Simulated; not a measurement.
Polymorphs of Si, each relaxed with PBE in a plane-wave PAW code:

A: Ia-3
a = b = c = 6.6604 Å, α = β = γ = 90.00°

```csv
atom,site,symmetry,x,y,z
Si,16c,.3.,0.1013,0.1013,0.1013
```

B: P4_32_12
a = b = 5.680 Å, c = 6.826 Å, α = β = γ = 90.00°

```
atom  site  symmetry       x       y       z
----  ----  --------  ------  ------  ------
Si      4a       ..2  0.0805  0.0805  0.0000
Si      8b         1  0.1654  0.3718  0.2414
```

Order them by energy per atom at 0 K (lowest first) at the level PBE.

A (+0 meV/atom), B (+10 meV/atom)

Give each one's gap.

A no gap; B 1.10 eV.

Typed or built starts, not in the databases checked: B. Not the usual ambient phase: A; B. All cells were relaxed under the symmetry of their starts (and spin orders); stability against distortions was not tested throughout.

Energies hold the estimated change up to a 700 eV cutoff; steps of a few meV lie near the error of the meshes.

Potentials: the earlier of the program's two PAW sets.
